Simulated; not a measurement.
W2CCl2:
```xyz
5
Lattice="3.3668 0.0000 0.0000 -1.6834 2.9157 0.0000 0.0000 0.0000 37.0000" Properties=species:S:1:pos:R:3 pbc="T T F"
Cl     0.0000     1.9438    15.8033
W      1.6834     0.9719    17.5921
C      0.0000     0.0000    18.5000
W      0.0000     1.9438    19.4079
Cl     1.6834     0.9719    21.1967
```
Free-standing layer in the xy plane with vacuum along z and no interaction between images.

Relaxed with r²SCAN+D4. r²SCAN+D4 (plane waves, PAW) gives a gap of 0.14 eV.

Problem. What gap does HSE06 give on the same cell (PAW)?

Solution. 0.50 eV, 0.36 eV more. The hybrid was solved on a coarser mesh and at special points; its gap is the smallest among all of these.

```tsv
k	v1 r²SCAN+D4	c1 r²SCAN+D4	v1 HSE06	c1 HSE06
Γ	-0.02	0.55	___	___
M	-0.04	0.33	-0.06	0.66
K	-2.05	1.30	___	___
```

Problem. Top valence (v1) and lowest conduction level (c1) in eV from each method's valence maximum (which need not be a listed point): supply the withheld HSE06 values.

Solution. 
- Γ, v1 HSE06: -0.02
- Γ, c1 HSE06: 0.86
- K, v1 HSE06: -2.26
- K, c1 HSE06: 1.75

Cost on shared cores: the r²SCAN+D4 run (SCF on a 12×12×1 mesh, then bands and DOS) about 4 core-minutes (a rough figure), the HSE06 run (SCF on 6×6×1, then a few points) around 7 core-minutes (rough); the tasks are unlike.

Space group P-3m1 (M2XT2 MXene (fcc sites)-type). The layer was typed in or built on a layer type; whether it exists free-standing was not checked. The cell was relaxed with r²SCAN+D4 under the symmetry of its start; its stability against distortions is not shown here. The run is not spin-polarised. Scalar-relativistic: spin–orbit coupling is off unless named, which matters more the heavier the elements.

Potentials: the later of the program's two PAW sets.
